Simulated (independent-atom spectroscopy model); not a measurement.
X-ray reflectivity of NiO / InP

Calculated: specular X-ray reflectivity by Parratt recursion with Névot-Croce roughness and Henke factors; no beam divergence or background; θ is the grazing angle of incidence, not 2θ. Photon energy 8047.8 eV; layers from the top.

```tsv
layer	density (g/cm³)	thickness (nm)	roughness of its top (nm)
NiO	6.43	2.05	0.68
InP	4.81	substrate	0.58
```

(θ (°), log₁₀ R): (0.100, -0.01), (0.150, -0.02), (0.200, -0.03), (0.250, -0.07), (0.300, -0.28), (0.350, -0.88), (0.400, -1.23), (0.450, -1.49), (0.500, -1.71), (0.550, -1.89), (0.600, -2.06), (0.650, -2.22), (0.700, -2.36), (0.750, -2.50), (0.800, -2.63), (0.850, -2.76), (0.900, -2.89), (0.950, -3.02), (1.000, -3.15), (1.050, -3.27), (1.100, -3.40), (1.150, -3.53), (1.200, -3.66), (1.250, -3.79), (1.300, -3.93), (1.350, -4.07), (1.400, -4.21), (1.450, -4.35), (1.500, -4.50), (1.550, -4.66), (1.600, -4.82), (1.650, -4.98), (1.700, -5.15), (1.750, -5.33), (1.800, -5.51), (1.850, -5.70), (1.900, -5.89), (1.950, -6.08), (2.000, -6.27), (2.050, -6.46), (2.100, -6.62), (2.150, -6.77), (2.200, -6.88), (2.250, -6.96), (2.300, -7.02), (2.350, -7.08), (2.400, -7.12), (2.450, -7.17), (2.500, -7.22), (2.550, -7.28), (2.600, -7.34), (2.650, -7.41), (2.700, -7.49), (2.750, -7.58), (2.800, -7.67), (2.850, -7.77), (2.900, -7.87), (2.950, -7.98), (3.000, -8.10), (3.050, -8.22)

The reflectivity stays below one half from 0.35° on. Away from its ends the grid shows no minima deeper than 0.02 in log₁₀ R, and log₁₀ R is -8.2 at 3.05°.
